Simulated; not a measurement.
CaCl2:
```xyz
6
Lattice="6.4572 0.0000 0.0000 0.0000 6.4572 0.0000 0.0000 0.0000 4.1954" Properties=species:S:1:pos:R:3 pbc="T T T"
Ca     3.2286     3.2286     2.0977
Ca     0.0000     0.0000     0.0000
Cl     4.4959     4.4959     0.0000
Cl     1.9613     1.9613     0.0000
Cl     5.1899     1.2673     2.0977
Cl     1.2673     5.1899     2.0977
```

Relaxed with PBE. Special points in fractions of this cell's reciprocal vectors: Γ (0.000, 0.000, 0.000); X (0.000, 0.500, 0.000); M (0.500, 0.500, 0.000); Z (0.000, 0.000, 0.500); R (0.000, 0.500, 0.500); A (0.500, 0.500, 0.500).

**Question.** List the band energies nearest the valence-band maximum at these points for PBE in a plane-wave PAW code.

**Answer.** In eV from the valence-band maximum; about four levels below and three above (degenerate sets whole), none deeper than 8.9 eV; points with the same levels are listed once.

```tsv
k	below	above
Γ	-0.50 -0.25 -0.25 0.00	5.33 5.47 5.82
X	-0.81 -0.81 -0.30 -0.30	5.72 5.72 6.51 6.51
M	-0.63 -0.63 -0.61 -0.61	5.59 5.59 6.29 6.29
Z	-0.78 -0.78 -0.63 -0.63	6.26 6.26 6.29 6.29
R	-0.66 -0.66 -0.48 -0.48	5.65 5.65 6.55 6.55
A	-0.48 -0.48 -0.35 -0.35	6.13 6.13 6.15 6.15
```

Space group P4_2/mnm (rutile). The first step of the workflow began from a Materials Project structure, measured or hypothetical; the Crystallography Open Database copy checked does not list it. COD files the formula under space group No. 58, so this cell is another polymorph or a model. Whether it is the stable phase at ambient conditions was not checked. Symmetry was held in the PBE relaxation; its stability against distortions is not shown here.

Potentials: the later of the program's two PAW sets.
